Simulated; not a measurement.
A: PbS (rock salt), a = b = c = 5.974 Å, α = β = γ = 90.00°
B: Rb2LiMoF6 (space group Fm-3m), a = b = c = 8.3270 Å, α = β = γ = 90.00°
C: C (diamond), a = 3.560 Å, b = 3.560 Å, c = 3.560 Å, α = 90.00°, β = 90.00°, γ = 90.00°
D: MnSi (FeSi type, space group P2_13), a = 4.557 Å, b = 4.557 Å, c = 4.557 Å, α = 90.00°, β = 90.00°, γ = 90.00°

Scan: energy against volume (even scaling of the relaxed cell, symmetry kept). One method and one kind of scan serve all of them; meshes and ranges differ. All were relaxed with their symmetry unable to fall. Rb2LiMoF6 is run spin-polarised and with no Hubbard U. Relaxed MnSi ends ferromagnetic. Relaxed Rb2LiMoF6 ends ferromagnetic. Spin-orbit coupling is left out. This structure of Rb2LiMoF6 comes from the Materials Project and wasn't matched to a measured cell, so whether it has been observed is unchecked. The magnetic order is the one the run started from; other orders were not tried. (This holds for the magnetic or f-shell members.)

Q: Order them by bulk modulus (fitted) (highest first) at the level r2SCAN (plane waves to 500 eV, PAW, scalar-relativistic).

A: C (450 GPa), D (183 GPa), A (57.8 GPa), B (48.8 GPa)

(A scan under strain: stresses follow from slopes of the energy per volume, elastic moduli from its curvatures.)
